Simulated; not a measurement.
Li3BePCO7: ¹⁷O NMR of the central transition

Cell: a Materials Project structure (computed, not necessarily an observed phase), taken as it stands.

```yaml
crystal:
  lattice:
    - [4.78967, 0.00000, 0.00000]
    - [0.00000, 6.84459, 0.00000]
    - [-0.01879, 0.00000, 8.15485]
  atoms:
    - { symbol: Li, position: [0.05224, 0.51921, 0.02040] }
    - { symbol: Li, position: [0.42305, 0.22631, 0.81862] }
    - { symbol: Li, position: [0.45669, 0.39298, 0.46066] }
    - { symbol: Li, position: [0.54331, 0.89298, 0.53934] }
    - { symbol: Li, position: [0.57695, 0.72631, 0.18138] }
    - { symbol: Li, position: [0.94776, 0.01921, 0.97960] }
    - { symbol: Be, position: [0.01627, 0.68871, 0.69908] }
    - { symbol: Be, position: [0.98373, 0.18871, 0.30092] }
    - { symbol: P, position: [0.95956, 0.25835, 0.65379] }
    - { symbol: P, position: [0.04044, 0.75835, 0.34621] }
    - { symbol: C, position: [0.50537, 0.73341, 0.85077] }
    - { symbol: C, position: [0.49463, 0.23341, 0.14923] }
    - { symbol: O, position: [0.38233, 0.68941, 0.98584] }
    - { symbol: O, position: [0.77855, 0.75834, 0.84947] }
    - { symbol: O, position: [0.08274, 0.10213, 0.76717] }
    - { symbol: O, position: [0.04457, 0.45680, 0.73695] }
    - { symbol: O, position: [0.36023, 0.75731, 0.71848] }
    - { symbol: O, position: [0.64263, 0.23715, 0.63163] }
    - { symbol: O, position: [0.09610, 0.25450, 0.47853] }
    - { symbol: O, position: [0.90390, 0.75450, 0.52147] }
    - { symbol: O, position: [0.35736, 0.73715, 0.36837] }
    - { symbol: O, position: [0.63977, 0.25731, 0.28152] }
    - { symbol: O, position: [0.95543, 0.95680, 0.26305] }
    - { symbol: O, position: [0.91726, 0.60213, 0.23283] }
    - { symbol: O, position: [0.22145, 0.25834, 0.15052] }
    - { symbol: O, position: [0.61767, 0.18941, 0.01416] }
```

Sites (sets of like atoms) are named by element and the number of their first atom in this list.

All values are calculated (DFT, r2SCAN, plane waves and PAW, scalar-relativistic, 500 eV cutoff, Γ-centred 5×4×3 k-points, Fermi–Dirac smearing 0.02 eV), not measured.

¹⁷O has I = 5/2 and Q = -25.58 mb (Pyykkö 2018); at 18.8 T its Larmor frequency is ν₀ = 108.6 MHz. Only the quadrupole interaction is simulated: positions count from each site's isotropic chemical shift, and J coupling is left out, as are shift anisotropy and dipolar coupling, which fast spinning averages.

Question: What does the ¹⁷O spectrum (fast magic-angle spinning) show for each site?

Answer: 

| site | first shell | C_Q (MHz) | η | P_Q (MHz) | δ_QIS (ppm) | breadth (kHz) |
| --- | --- | --- | --- | --- | --- | --- |
| O13 | 1 C at 1.29 Å, 2 Li at 1.86–1.98 Å; also 1 Be at 2.92 Å, 1 Li at 3.07 Å | 7.80 | 0.95 | 8.90 | -40.3 | 9.67 |
| O14 | 1 C at 1.32 Å, 1 Be at 1.74 Å, angle 128°; also 4 Li at 2.23–2.92 Å | -8.69 | 0.62 | 9.23 | -43.4 | 10.9 |
| O15 | 1 P at 1.53 Å, 2 Li at 1.88–1.94 Å; also 1 Be at 2.90 Å | -5.60 | 0.13 | 5.61 | -16.0 | 3.87 |
| O16 | 1 P at 1.57 Å, 1 Be at 1.62 Å, angle 138°; also 3 Li at 2.35–3.03 Å | -5.88 | 0.20 | 5.92 | -17.8 | 4.37 |
| O17 | 1 C at 1.29 Å, 1 Be at 1.72 Å; also 4 Li at 1.94–3.33 Å | -7.88 | 0.53 | 8.24 | -34.6 | 8.71 |
| O18 | 1 P at 1.54 Å, 2 Li at 1.86–1.97 Å; also 1 Li at 2.52 Å, 1 Be at 3.17 Å | -4.97 | 0.29 | 5.04 | -12.9 | 3.22 |
| O19 | 1 P at 1.57 Å, 1 Be at 1.61 Å, angle 133°; also 4 Li at 1.98–3.31 Å | -6.28 | 0.23 | 6.34 | -20.5 | 5.04 |

δ_QIS = −(ν_Q²/30ν₀²)[I(I+1) − 3/4](1 + η²/3) × 10⁶ ppm with ν_Q = 3|C_Q|/[2I(2I−1)]; it falls as 1/B₀² in ppm, and the breadth as 1/B₀ in kHz.

At O14 and O17 V_zz points along the shorter of its two bonds, to C (within 7°) in each case. At O15 and O18 V_zz points along its shortest bond, to P (within 7°) in each case.

At this cell the principal stresses reach 6 GPa in size with r2SCAN, which can matter for small gradients. The largest force is 0.9 eV/Å, so the atoms aren't at the calculated equilibrium and relaxing them would move these values.

Timing: the run behind this (26 atoms in its input) took 3.4 min of wall time on one thread of Arm Neoverse V1. Launch command: `dft run input.yaml --threads 1 --pin off --max-ram 2560MiB --backend cpu --events-out ev --progress --plain --runs-dir out`. The host was shared, and the program was a development build.
